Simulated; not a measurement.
Relaxed-ion elastic tensor of Mg3Sb2 (La2O3 or Ni2Al3 type, P-3m1) in GPa (Voigt order), r²SCAN in a plane-wave PAW code; density 4.01 g/cm³, 26.18 Å³ per atom.

```csv
,1,2,3,4,5,6
1,81.9,39.9,21.4,7.9,0.0,0.0
2,39.9,81.9,21.4,-7.9,0.0,0.0
3,21.4,21.4,86.2,0.0,0.0,0.0
4,7.9,-7.9,0.0,15.8,0.0,0.0
5,0.0,0.0,0.0,0.0,15.8,7.9
6,0.0,0.0,0.0,0.0,7.9,21.0
```

Task: Is the crystal mechanically stable?

Result: Yes: the smallest eigenvalue of C is 10.1 GPa.

Task: Work out the Voigt, Reuss and Hill averages.

Result: K_V = 46.2, K_R = 45.9, K_H = 46.1; G_V = 21.7, G_R = 16.6, G_H = 19.1 GPa.

Task: Give Young's modulus, Poisson's ratio, Pugh's ratio and the universal anisotropy index.

Result: E = 9KG/(3K + G) = 50.4 GPa; ν = 0.32; K/G = 2.41 (ductile by the Pugh limit of 1.75); A_U = 5G_V/G_R + K_V/K_R − 6 = 1.54.

Task: Estimate the sound speeds and the Debye temperature.

Result: v_l = √((K + 4G/3)/ρ) = 4220 m/s, v_t = √(G/ρ) = 2180 m/s, mean 2440 m/s; Θ = (h/k)(3n/4πV)^(1/3) v_m = 245 K.

Task: Solve the Christoffel equation for the three sound speeds along x, y, z.

Result: Eigenvalues of C_ijkl n_j n_l equal ρv². In km/s, slowest first: x 1.59, 2.58, 4.52; y 1.93, 2.29, 4.54; z 1.99, 1.99, 4.63.

Task: How much does each axis shrink under pressure?

Result: Linear compressibilities β_i = Σ_j S_ij (j = 1 to 3): x 6.8, y 6.8, z 8.2 per TPa.

The cell was relaxed with r²SCAN under the symmetry of its start; of distortions, only those at the zone centre were tested. Spin–orbit coupling is left out wherever it is not named.

Potentials: the later of the program's two PAW sets.
